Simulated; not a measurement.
# Property card for CaZn$_{2}$P$_{2}$

CaZn2P2:
```xyz
5
Lattice="4.0131 0.0000 0.0000 -2.0066 3.4754 0.0000 0.0000 0.0000 6.8130" Properties=species:S:1:pos:R:3 pbc="T T T"
Ca     0.0000     0.0000     0.0000
Zn     0.0000     2.3170     4.3138
Zn     2.0066     1.1585     2.4992
P      2.0066     1.1585     5.0178
P      0.0000     2.3170     1.7952
```

Space group P-3m1 (No. 164); conventional cell a = b = 4.013 Å, c = 6.813 Å, α = β = 90.00°, γ = 120.00°.

Method: DFT-r²SCAN with PAW potentials. Structure relaxed to zero pressure with the same functional. Other levels are named where they apply.

**Cell and energy**

```
Item                                                          Result
-----------------------------------------------------  -------------
Volume per atom                                             19.00 Å³
Density                                                   4.07 g/cm³
Formation energy from the elements (no fitted shifts)  -0.85 eV/atom
```

**Electronic structure**

```
Property                                                                     Value
--------------------------------------------  ------------------------------------
Band gap                                                        1.12 eV (indirect)
Valence-band maximum                                                          at Γ
Conduction-band minimum                                at M (3 equivalent valleys)
Smallest direct gap on the standard path                                   1.43 eV
Electron effective mass                       0.13, 1.1, 1.3 mₑ (principal values)
Hole effective mass, band 1 of 2 at the edge       0.46 along x, 0.61 along z (mₑ)
Hole effective mass, band 2 of 2 at the edge       0.12 along x, 0.61 along z (mₑ)
HSE06 gap on the r²SCAN cell                                               1.52 eV
```

**Mechanics**

```
Property                               Value
----------------------------------  --------
Bulk modulus (Birch–Murnaghan fit)  74.0 GPa
Pressure derivative B′                   4.1
```

**Charges**

```
Quantity                              Result
-------------  -----------------------------
Bader charges  Ca +1.45, Zn +0.64, P -1.36 e
```

The workflow started from a Materials Project entry (that database holds measured and hypothetical structures alike); the Crystallography Open Database files this formula in space group No. 164, but the cells were not matched. Its standing as an ambient phase is unchecked. The r²SCAN relaxation kept the symmetry of its start; whether a distortion lowers the energy is not shown. The references are the lowest solids computed at this level, not always the standard phases.

Potentials: the later of the program's two PAW sets.
